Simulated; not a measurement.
NiAs-type AcAs

Level of theory: DFT, PBEsol, scalar-relativistic, no spin polarisation; plane waves to 600 eV with PAW datasets, Γ-centred 8×8×4 mesh, 0.05 eV Gaussian smearing; PAW files: the program's generated set soft_2.

```
Ac As
1.0
     4.41363    0.00000    0.00000
    -2.20681    3.82231    0.00000
     0.00000    0.00000    7.77705
Ac As
2 2
Direct
  0.00000 0.00000 0.00000
  0.00000 0.00000 0.50000
  0.33333 0.66667 0.25000
  0.66667 0.33333 0.75000
```

The cell came from substitution into a structure type; whether the compound takes it is for experiment to say.

The cell is relaxed to zero pressure at this level.

- Space group: P6_3/mmc (No. 194)
- Volume: 32.80 Å³/atom
- Band gap: zero (semimetal)
- Density of states at the Fermi level: about 0.003 states/(eV·atom) (so small a value isn't resolved on this mesh)
- f electrons (orthogonalised atomic orbitals): Ac 0.44
- Formation energy from the elements (0 K, uncorrected): -1.25 eV/atom
- Bulk modulus (Birch–Murnaghan): 59 GPa

Formal charges Ac³⁺, As³⁻ balance and leave closed shells on every ion, yet the run finds no gap: the anions' valence bands overlap the cations' empty bands. Semilocal functionals make gaps too small, by up to about 1 eV in such compounds, so the real crystal may have a narrow gap or be a semimetal.

Spin–orbit coupling, which matters for such heavy elements, is left out.

Wall times with 4 atoms in the input, where recorded: PBEsol fixed-volume relaxation (4 runs), 23 to 45 s each; PBEsol single point, 54 s. They ran on 4 threads of Arm Neoverse N1. Launch command: `dft run input.yaml --threads 4 --pin off --max-ram 4096MiB --backend cpu --events-out ev --progress --plain --runs-dir out`. This isn't a like-for-like benchmark. The hosts were shared, so the times are rough. The program was a development build.
